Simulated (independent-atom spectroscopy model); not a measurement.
X-ray reflectivity of Co / W / GaN

Calculated: specular X-ray reflectivity by Parratt recursion with Névot-Croce roughness and Henke factors; no beam divergence or background; θ is the grazing angle of incidence, not 2θ. Photon energy 6930.3 eV; layers from the top.

```tsv
layer	density (g/cm³)	thickness (nm)	roughness of its top (nm)
Co	7.96	7.86	0.97
W	16.9	33.6	0.37
GaN	6.15	substrate	0.52
```

| θ (°) | log₁₀ R |
| --- | --- |
| 0.08 | 0.00 |
| 0.11 | -0.01 |
| 0.14 | -0.01 |
| 0.17 | -0.01 |
| 0.2 | -0.01 |
| 0.23 | -0.01 |
| 0.26 | -0.02 |
| 0.29 | -0.02 |
| 0.32 | -0.02 |
| 0.35 | -0.03 |
| 0.38 | -0.04 |
| 0.41 | -0.04 |
| 0.44 | -0.06 |
| 0.47 | -0.09 |
| 0.5 | -0.13 |
| 0.53 | -0.23 |
| 0.56 | -0.41 |
| 0.59 | -0.69 |
| 0.62 | -0.97 |
| 0.65 | -1.08 |
| 0.68 | -1.26 |
| 0.71 | -1.17 |
| 0.74 | -1.34 |
| 0.77 | -1.50 |
| 0.8 | -1.39 |
| 0.83 | -1.63 |
| 0.86 | -1.95 |
| 0.89 | -1.80 |
| 0.92 | -1.93 |
| 0.95 | -2.54 |
| 0.98 | -2.68 |
| 1.01 | -2.43 |
| 1.04 | -2.63 |
| 1.07 | -3.26 |
| 1.1 | -4.75 |
| 1.13 | -3.13 |
| 1.16 | -2.73 |
| 1.19 | -2.78 |
| 1.22 | -3.32 |
| 1.25 | -3.22 |

The reflectivity stays below one half from 0.56° on. Away from its ends the grid shows 6 minima deeper than 0.02 in log₁₀ R, and log₁₀ R is -3.2 at 1.25°.
